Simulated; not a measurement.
KNbO3:
Space group P4mm (No. 99); a = b = 3.975 Å, c = 4.107 Å, α = β = γ = 90.00°

```tsv
atom	site	symmetry	x	y	z
Nb	1b	4mm	0.5000	0.5000	0.4524
K	1a	4mm	0.0000	0.0000	0.9352
O	1b	4mm	0.5000	0.5000	0.9016
O	2c	2mm.	0.0000	0.5000	0.4084
```

Relaxed with r²SCAN.

Question: Which orbitals make up the states near the band edges in DFT-r²SCAN with PAW potentials?

Answer: Top 1 eV of the valence band: O 2p 98 %. Bottom 1 eV of the conduction band: Nb 4d 85 %, O 2p 13 %. Projections are on Löwdin-orthogonalised atomic valence shells; empty p or d shells of many metals are not among them.

Question: Tabulate the density of states.

Answer: States/eV per cell of 5 atoms, in 0.25 eV bins, energy from the valence-band maximum.

```
E (eV)  total  O 2p  Nb 4d  O 2s
------  -----  ----  -----  ----
-7.89    0.00  0.00   0.00  0.00
-7.64    0.00  0.00   0.00  0.00
-7.39    0.00  0.00   0.00  0.00
-7.14    0.00  0.00   0.00  0.00
-6.89    0.00  0.00   0.00  0.00
-6.64    0.00  0.00   0.00  0.00
-6.39    0.00  0.00   0.00  0.00
-6.14    0.00  0.00   0.00  0.00
-5.89    0.00  0.00   0.00  0.00
-5.64    0.00  0.00   0.00  0.00
-5.39    1.12  0.68   0.42  0.01
-5.14    2.88  1.82   0.91  0.02
-4.89    2.12  1.40   0.56  0.03
-4.64    1.70  1.16   0.39  0.03
-4.39    2.18  1.50   0.52  0.03
-4.14    3.18  2.16   0.81  0.03
-3.89    3.28  2.26   0.81  0.03
-3.64    3.61  2.52   0.87  0.03
-3.39    4.03  2.88   0.93  0.03
-3.14    4.89  3.55   1.12  0.03
-2.89    4.73  3.56   0.97  0.03
-2.64    3.98  3.18   0.62  0.02
-2.39    3.03  2.55   0.33  0.02
-2.14    2.64  2.29   0.23  0.02
-1.89    2.70  2.38   0.17  0.02
-1.64    2.81  2.54   0.10  0.02
-1.39    6.93  6.48   0.18  0.04
-1.14    6.27  5.95   0.13  0.03
-0.89    4.15  4.00   0.05  0.01
-0.64    2.82  2.76   0.01  0.00
-0.39    2.22  2.19   0.00  0.00
-0.14    0.75  0.74   0.00  0.00
0.11     0.00  0.00   0.00  0.00
0.36     0.00  0.00   0.00  0.00
0.61     0.00  0.00   0.00  0.00
0.86     0.00  0.00   0.00  0.00
1.11     0.00  0.00   0.00  0.00
1.36     0.00  0.00   0.00  0.00
1.61     0.00  0.00   0.00  0.00
1.86     0.00  0.00   0.00  0.00
2.11     0.08  0.00   0.08  0.00
2.36     0.28  0.02   0.25  0.00
2.61     0.30  0.03   0.26  0.00
2.86     0.97  0.15   0.80  0.00
3.11     1.35  0.23   1.08  0.01
3.36     1.40  0.27   1.08  0.01
3.61     1.60  0.34   1.19  0.01
3.86     1.83  0.43   1.31  0.01
4.11     2.20  0.55   1.53  0.01
4.36     3.00  0.81   2.02  0.02
4.61     4.32  1.23   2.83  0.02
4.86     2.69  0.78   1.67  0.01
5.11     1.94  0.58   1.14  0.01
5.36     1.58  0.49   0.89  0.00
5.61     0.45  0.14   0.25  0.00
5.86     0.00  0.00   0.00  0.00
6.11     0.40  0.03   0.27  0.07
6.36     0.76  0.07   0.51  0.13
6.61     1.00  0.11   0.65  0.16
6.86     1.03  0.13   0.65  0.16
```

This is a known high-temperature phase of the composition, computed here at zero pressure and temperature. The cell was relaxed with r²SCAN under the symmetry of its start. At this level the phase is dynamically unstable (imaginary phonons). The run is not spin-polarised. Spin–orbit coupling is left out wherever it is not named.

Potentials: the later of the program's two PAW sets.
